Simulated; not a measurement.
Values for one crystal, relaxed and computed with DFT-PBE with PAW potentials; other levels are named.

```yaml
volume_per_atom: 11.16 Å³
electronic_character: metallic (no gap)
Gap with spin–orbit coupling: none (metallic)
Pressure derivative B′: 4.2
Formation energy from the elements (no fitted shifts): -149 meV/atom
Bulk modulus (Birch–Murnaghan fit): 304 GPa
Density of states at the Fermi level: 0.52 states/eV per atom (mean over ±0.08 eV)
```

**Question.** Which of these materials gives this?
A) SiC, rock salt
B) CoC, rock salt
C) BW, rock salt
D) WN3, ReO3 type

**Answer.** C, BW, rock salt

Space group Fm-3m (rock salt). The start of the workflow was typed in or built on a structure type; neither database checked (COD, Materials Project) lists it. COD files the formula under space group No. 141. Its standing as an ambient phase is unchecked. The cell was relaxed with PBE under the symmetry of its start; its stability against distortions is not shown here. The run is not spin-polarised. The volume moved by -18 % from the start of the relaxation. The references are the lowest solids computed at this level, not always the standard phases. Spin–orbit coupling is left out wherever it is not named.

Potentials: the earlier of the program's two PAW sets.
